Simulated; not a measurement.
Te:
```yaml
crystal:
  lattice:
    - [4.23079, 0.00000, 0.00000]
    - [0.00000, 5.68670, 0.00000]
    - [0.00000, 0.00000, 30.00000]
  atoms:
    - { symbol: Te, position: [0.00000, 0.00000, 0.50000] }
    - { symbol: Te, position: [0.50000, 0.33729, 0.53432] }
    - { symbol: Te, position: [0.50000, 0.66271, 0.46568] }
```
The layer is periodic in x and y and isolated along z.

Relaxed with PBE. Special points in fractions of this cell's reciprocal vectors: Γ (0.000, 0.000, 0.000); X (0.500, 0.000, 0.000); S (0.500, 0.500, 0.000); Y (0.000, 0.500, 0.000).

Task: List the band energies nearest the valence-band maximum at these points for DFT-PBE with PAW potentials.

Result: In eV from the valence-band maximum; about four levels below and three above (degenerate sets whole), none deeper than 8.9 eV; points with the same levels are listed once.

```
k                    below           above
-  -----------------------  --------------
Γ   -2.90 -1.56 -0.39 0.00  1.39 1.42 2.16
X  -2.42 -2.17 -1.91 -1.05  1.51 2.23 2.88
S  -3.17 -1.13 -0.74 -0.37  1.59 1.84 2.42
Y  -2.17 -1.61 -1.37 -0.57  1.31 1.55 2.29
```

Space group P2/m (β-tellurene-type). The layer was typed in or built on a layer type; whether it exists free-standing was not checked. Symmetry was held in the PBE relaxation; its stability against distortions is not shown here. Spin–orbit coupling is left out wherever it is not named.

Potentials: the later of the program's two PAW sets.
